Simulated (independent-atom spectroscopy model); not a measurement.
**Neutron scattering length density of SmMg₂Bi₂**

Material: SmMg₂Bi₂, density 6.736 g/cm³ (from a DFT-relaxed cell). Calculated from tabulated bound coherent scattering lengths (real part) and cross sections, with absorption scaled as 1/v; nuclear scattering only. The compound holds a resonant absorber, so the scattering length and the 1/v rule are uncertain.

Wavelength 1.798 Å.

| Item | Value |
| --- | --- |
| Scattering length density | 1.83 × 10⁻⁶ Å⁻² |
| Absorption coefficient | 38.9 cm⁻¹ |
| Incoherent coefficient | 0.258 cm⁻¹ |
| N × coherent cross section (no crystal structure) | 0.171 cm⁻¹ |
| 1/e length, absorption and incoherent | 0.255 mm |
| X-ray scattering length density at Cu Kα (rₑNΣf₁, Henke) | 44.4 × 10⁻⁶ Å⁻² |
